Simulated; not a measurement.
ScB₁₂ in space group Fm-3m (No. 225; Sc on 4a, B on 48i) at seven volumes, PBEsol (plane waves, PAW), atoms relaxed at each in a fixed cubic cell. One row is withheld.

| V (Å³/atom) | P (GPa) |
|---|---|
| 7.017 | 24.84 |
| 7.249 | 15.39 |
| 7.480 | 7.16 |
| 7.711 | -0.02 |
| 7.943 | -6.30 |
| 8.174 | ? |
| 8.405 | -16.60 |

Task: Fit the shown pressures and predict the withheld one.

Result: Third-order Birch–Murnaghan: P = (3/2)B₀(x^(7/2) − x^(5/2))[1 + (3/4)(B′ − 4)(x − 1)] with x = (V₀/V)^(2/3). Least squares on the six rows gives V₀ = 7.711 Å³/atom, B₀ = 223.8 GPa, B′ = 3.48. At V = 8.174, x = 0.9619 and P = -11.79 GPa. The run itself gave -11.80 GPa.

The first step of the workflow began from a Materials Project structure, measured or hypothetical; the Crystallography Open Database files this formula in space group No. 225, but the cells were not matched. Whether it is the stable phase at ambient conditions was not checked. The PBEsol relaxation kept the symmetry of its start. At this level the phase is dynamically unstable (imaginary phonons). The run is not spin-polarised.

Potentials: the later of the program's two PAW sets.
